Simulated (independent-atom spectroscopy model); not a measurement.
Simulated: angle-resolved photoelectron peak ratio of a uniform film on a substrate, with effective attenuation lengths from TPP-2M inelastic mean free paths (nominal band gaps) corrected for elastic scattering by the single-scattering albedo, Dirac-Hartree-Slater cross sections, magic-angle geometry in the dipole approximation. Angles are from the surface normal. Film GaP (3.85 g/cm³) on SrTiO₃ (5.12 g/cm³), photon energy 1486.7 eV, peaks Ga 2p3/2 (film) and O 1s (substrate).

Attenuation lengths: 0.878 nm for the film peak in the film, 1.88 nm for the substrate peak in the film and 1.58 nm in the substrate.

Question: The model is R = R∞·[1 − exp(−d/(L_f cos θ))]/exp(−d/(L_s cos θ)), with L_f and L_s the lengths of the film and substrate peaks in the film, and R∞ = 1.852 the ratio of the two bulk signals. How thick is the film?

```csv
emission angle (°),film/substrate ratio
0,29.3
10,30.6
20,35.1
30,45.1
40,68.4
45,92.4
50,137
55,230
```

Answer: d = 5.2 nm. At normal emission 1 − exp(−d/L_f) = 0.997 and exp(−d/L_s) = 0.0630, which gives R ≈ 29.3.
